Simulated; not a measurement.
**Relaxing antifluorite-structured Ra2Si**

The computed numbers are results of PBEsol, scalar-relativistic (no spin polarisation) in a plane-wave PAW code at 600 eV, 8×8×8 k-mesh, Gaussian smearing of 0.05 eV. The datasets are the program's generated set soft_2.

The structure was built from a prototype; whether the compound forms in it isn't claimed.

The start:

```
CELL_PARAMETERS angstrom
0.00000 4.12985 4.12985
4.12985 0.00000 4.12985
4.12985 4.12985 0.00000
ATOMIC_POSITIONS crystal
Ra 0.25000 0.25000 0.25000
Ra 0.75000 0.75000 0.75000
Si 0.00000 0.00000 0.00000
```

The first steps of the search for zero pressure:

```tsv
run	level	k-mesh	kind	V (Å³/atom)	P (GPa)	gap on the mesh (eV)
1	PBEsol	8×8×8	fixed cell	46.96	-1.5	metal
```

Problem. At which volume does PBEsol reach zero pressure?

Solution. 43.21 Å³/atom, about 8.0 % under the start.

The steps that followed:

```tsv
run	level	k-mesh	kind	V (Å³/atom)	P (GPa)	E − E(final) (meV/atom)	gap on the mesh (eV)
2	PBEsol	8×8×8	fixed cell	46.48	-1.4	14.8	metal
3	PBEsol	8×8×8	fixed cell	44.16	-0.5	1.4	metal
4	PBEsol	8×8×8	fixed cell	43.21	0.0	0.0	metal
```

The final structure (symmetry read at 0.01 Å). The structure is cubic, space group Fm-3m (No. 225). The conventional cell has a = 8.034 Å, b = 8.034 Å, c = 8.034 Å, α = 90.00°, β = 90.00°, γ = 90.00°. Around Ra (site symmetry -43m) lie 4 Si at 3.48 Å. Si (site symmetry m-3m) has 8 Ra at 3.48 Å as nearest neighbours. (Neighbours are counted to 15 % beyond the shortest distance.)

- At the final geometry the gap, band path included, is zero (metallic).
- The equation of state gives B0 = 22 GPa and B0′ = 4.3.
- Against the elements' standard states, run alike and uncorrected, the formation energy is -0.16 eV/atom.
- The runs in the table took roughly 1.5 core-minutes.

No spin–orbit coupling, a notable omission for heavy elements.
